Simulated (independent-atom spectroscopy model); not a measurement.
# BaNaLaWO₆: microprobe k-ratios

Material: BaNaLaWO₆, density 5.949 g/cm³ (from a DFT-relaxed cell). k-ratios are calculated against notional pure-element standards by Monte Carlo with 8000 tracks; absorption is included, secondary fluorescence is not, and H to Be give no line. Absorption of lines under 1 keV comes from tables that are poor there, so their k-ratios are uncertain by tens of per cent; lines near an edge of the matrix are ill-defined too.

Beam 10 keV at normal incidence, take-off angle 52.5°.

```
 line  mass share (%)  k-ratio  k / mass fraction  escaping fraction  mean depth (nm)
Ba Lα            23.7    0.209               0.88               0.97              110
Na Kα             4.0   0.0300               0.76               0.56              160
La Lα            24.0    0.212               0.88               0.97              110
 W Mα            31.8    0.243               0.77               0.80              150
 O Kα            16.6    0.153               0.92               0.57              170
```

Run: 0.52 s of CPU time on 1 thread of Intel(R) Xeon(R) Processor @ 2.60GHz (shared host), peak memory 0.87 GiB. The time includes the standards where they had not yet been cached.
